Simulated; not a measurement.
MgTiNO: computed property card

MgTiNO:
```yaml
crystal:
  lattice:
    - [2.97697, 0.00000, 0.00000]
    - [0.00000, 2.97697, 0.00000]
    - [0.00000, 0.00000, 17.05889]
  atoms:
    - { symbol: Ti, position: [0.50000, 0.00000, 0.81740] }
    - { symbol: N, position: [0.00000, 0.50000, 0.81139] }
    - { symbol: Ti, position: [0.00000, 0.50000, 0.93778] }
    - { symbol: N, position: [0.50000, 0.00000, 0.93776] }
    - { symbol: Ti, position: [0.50000, 0.00000, 0.06222] }
    - { symbol: N, position: [0.00000, 0.50000, 0.06224] }
    - { symbol: Ti, position: [0.00000, 0.50000, 0.18260] }
    - { symbol: N, position: [0.50000, 0.00000, 0.18861] }
    - { symbol: Mg, position: [0.50000, 0.00000, 0.31483] }
    - { symbol: O, position: [0.00000, 0.50000, 0.31509] }
    - { symbol: Mg, position: [0.00000, 0.50000, 0.43836] }
    - { symbol: O, position: [0.50000, 0.00000, 0.43835] }
    - { symbol: Mg, position: [0.50000, 0.00000, 0.56164] }
    - { symbol: O, position: [0.00000, 0.50000, 0.56165] }
    - { symbol: Mg, position: [0.00000, 0.50000, 0.68517] }
    - { symbol: O, position: [0.50000, 0.00000, 0.68491] }
```

Space group P4/nmm (No. 129); conventional cell a = 2.977 Å, b = 2.977 Å, c = 17.059 Å, α = 90.00°, β = 90.00°, γ = 90.00°.

Method: plane-wave PAW r²SCAN. Structure relaxed to zero pressure with the same functional. Other levels are named where they apply.

### Cell and energy

Volume per atom: 9.45 Å³
Density: 4.49 g/cm³
Formation energy from the elements (no fitted shifts): -2400 meV/atom

### Electronic structure

- Electronic character = metallic (no gap)
- Density of states at the Fermi level = 0.24 states/eV per atom (mean over ±0.08 eV)

### Magnetism

* **Magnetic order**: non-magnetic (starting moments vanished)

### Mechanics

Bulk modulus (Birch–Murnaghan fit): 2160 kbar
Pressure derivative B′: 4.6

### Charges

- Bader charges = Ti +1.80 to +1.86, N -1.88 to -1.84, Mg +1.74, O -1.74 to -1.69 e

The start of the workflow was typed in or built on a structure type; neither database checked (COD, Materials Project) lists it. Whether it is the stable phase at ambient conditions was not checked. The r²SCAN relaxation kept the symmetry of its start; its stability against distortions is not shown here. The workflow began spin-polarised and lost its moments. The compound may be a true metal, but semilocal functionals without U, or a wrong spin order, can also close a gap. The references are the lowest solids computed at this level, not always the standard phases (solids in place of the gases).

Potentials: the earlier of the program's two PAW sets. The files were generated under PBE; for other functionals the program regenerates the frozen cores, and for LDA and PBEsol the local potential too.
